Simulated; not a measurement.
Data:

AlZnInO4:
```yaml
crystal:
  lattice:
    - [1.62824, 0.94006, 8.53835]
    - [-1.62824, 0.94006, 8.53835]
    - [0.00000, -1.88013, 8.53835]
  atoms:
    - { symbol: In, position: [0.99570, 0.99570, 0.99570] }
    - { symbol: Al, position: [0.21280, 0.21280, 0.21280] }
    - { symbol: Zn, position: [0.78163, 0.78163, 0.78163] }
    - { symbol: O, position: [0.13917, 0.13917, 0.13917] }
    - { symbol: O, position: [0.87950, 0.87950, 0.87950] }
    - { symbol: O, position: [0.28616, 0.28616, 0.28616] }
    - { symbol: O, position: [0.70503, 0.70503, 0.70503] }
```

This is the PBEsol-relaxed structure.

Question: All from DFT-PBEsol with PAW potentials, unless another level is named. Give the electron effective mass.

Answer: 0.25 mₑ (isotropic).

Question: What about the conduction-band minimum?

Answer: at Γ.

Question: Give the weight of the valence-edge state by species (Voronoi cells).

Answer: O 69 %, Zn 30 %.

Space group R3m. The cell is a constructed one: a structure type filled with these elements; neither database checked (COD, Materials Project) lists it. Its standing as an ambient phase is unchecked. The PBEsol relaxation kept the symmetry of its start; of distortions, only those at the zone centre were tested. Scalar-relativistic: spin–orbit coupling is off unless named, which matters more the heavier the elements.

Potentials: the earlier of the program's two PAW sets. The files were generated under PBE; for other functionals the program regenerates the frozen cores, and for LDA and PBEsol the local potential too.

Edges and masses are those of Kohn–Sham bands, whose gap is no quasiparticle gap.
